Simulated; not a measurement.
SnO2:
```cif
data_O4Sn2
_chemical_formula_sum 'Sn2 O4'
_space_group_name_H-M_alt 'P 1'
_space_group_IT_number 1
_cell_length_a 3.55729
_cell_length_b 3.55729
_cell_length_c 5.40033
_cell_angle_alpha 90.000
_cell_angle_beta 90.000
_cell_angle_gamma 90.000
loop_
_space_group_symop_operation_xyz
  'x, y, z'
loop_
_atom_site_label
_atom_site_type_symbol
_atom_site_fract_x
_atom_site_fract_y
_atom_site_fract_z
_atom_site_occupancy
Sn1 Sn 0.00000 0.00000 0.00000 1
Sn2 Sn 0.50000 0.50000 0.50000 1
O1 O 0.00000 0.50000 0.18210 1
O2 O 0.00000 0.50000 0.68210 1
O3 O 0.50000 0.00000 0.31790 1
O4 O 0.50000 0.00000 0.81790 1
```

Relaxed with PBEsol.

**Question.** Give the optical modes at the zone centre with their infrared activity from DFPT, the unnamed program at the PBEsol level (PAW).

**Answer.** Transverse frequencies, without the LO–TO term; a row sums one degenerate level.

```tsv
ω (cm⁻¹)	degeneracy	IR ((D/Å)²/amu)	activity	symmetry
37i	2	25.67	IR	Eu
134	2	0.00	IR-inactive	Eg
203	1	0.00	IR-inactive	B1g
287	1	38.05	IR	A2u
358	2	0.00	IR-inactive	Eg
364	1	0.00	IR-inactive	A1g
553	1	0.00	IR-inactive	B2u
558	2	47.37	IR	Eu
567	1	0.00	IR-inactive	B1g
702	2	0.00	IR-inactive	Eg
```

**Question.** How high does the top mode go among those that the LO–TO term moves?

**Answer.** 681 cm⁻¹ for q along x, 681 cm⁻¹ for q along y, 545 cm⁻¹ for q along z.

Space group P4_2/nmc. A made-up cell: these elements were put on the sites of a structure type; neither database checked (COD, Materials Project) lists it. It is not the phase usual at ambient conditions (space group No. 136). Symmetry was held in the PBEsol relaxation. At this level the phase is dynamically unstable (imaginary phonons). Spin–orbit coupling is left out wherever it is not named.

Potentials: the earlier of the program's two PAW sets. The files were generated under PBE; for other functionals the program regenerates the frozen cores, and for LDA and PBEsol the local potential too.
